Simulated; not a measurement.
# Emptying KVF$_{3}$ of K

These are results of DFT PBE+U+D3(BJ), scalar-relativistic, plane waves, PAW, not measurements.

Plane waves to 420 eV, a k mesh through Γ of 6×6×6 on the computed 5-atom cell and Gaussian smearing (0.02 eV); U_eff V 3.25 eV on the d shells (Löwdin-orthogonalised atomic orbitals); collinear spin from starting moments 0 2.46 0 0 0 μB for the host; each changed cell takes a mesh and smearing chosen by its own gap and starts from the host's moments or customary ones, or runs without spin. Cells and atoms are relaxed to the nearest stationary point that keeps the symmetry of their start (forces under 0.02 to 0.04 eV/Å, stress under 0.1 to 0.2 GPa); energies are at zero smearing, without zero-point or thermal terms.

Relaxed KVF$_{3}$ (gap on the mesh 2.40 eV, moment 3.0 μB a cell):

```
K V F
1.0
     4.18321    0.00000    0.00000
     0.00000    4.18321    0.00000
     0.00000    0.00000    4.18321
K V F
1 1 3
Direct
  0.00000 0.00000 0.00000
  0.50000 0.50000 0.50000
  0.50000 0.50000 0.00000
  0.00000 0.50000 0.50000
  0.50000 0.00000 0.50000
```

Cases, by atom numbers of the cell above (or of that cell doubled along its shortest vector, each atom followed by its copy): (1) atom 1 removed; (2) atom 2 removed in the doubled cell.

The table gives for each case the energy to move one K into K metal, the mean voltage and the change of the cell.

| case | formula | energy per K (eV) | mean voltage against K (V) | ΔV (%) | principal strains (%) | space group | gap (eV) | moment (μB/cell) |
| --- | --- | --- | --- | --- | --- | --- | --- | --- |
| 1 | VF3 | 3.37 | 3.37 | -19.6 | -7.0 -7.0 -7.0 | Pm-3m | 0 | 2.0 |
| 2 | KV2F6 | 3.02 | 3.02 | -9.1 | -1.7 -3.9 -3.9 | P4/mmm | 0 | 5.0 |

Step by step, from the lower of at most two arrangements at each filling: 1.00 → 0.50 costs 3.02 eV per K (3.02 V); 0.50 → 0.00 costs 3.73 eV per K (3.73 V).

Problem. What happens when all K is exchanged for Na?

Solution. The exchange against the metals takes 0.83 eV per ion, the volume changes by -4.1 % (Pm-3m, gap 0.96 eV), and the mean voltage of Na over the emptied host is 2.54 V.

Emptied cells are the nearest stationary points that keep their symmetry and need not be the stable phases of those compositions. Voltages count 1 electron per K.

The state reached may not be the lowest one. The program reads another magnetic order as possibly lower. Moments started parallel, and an antiferromagnetic order may lie lower.

Cost: 4 runs of about 3.6 core-minutes in all, on Intel Xeon Platinum 8375C (Ice Lake) (shared hosts).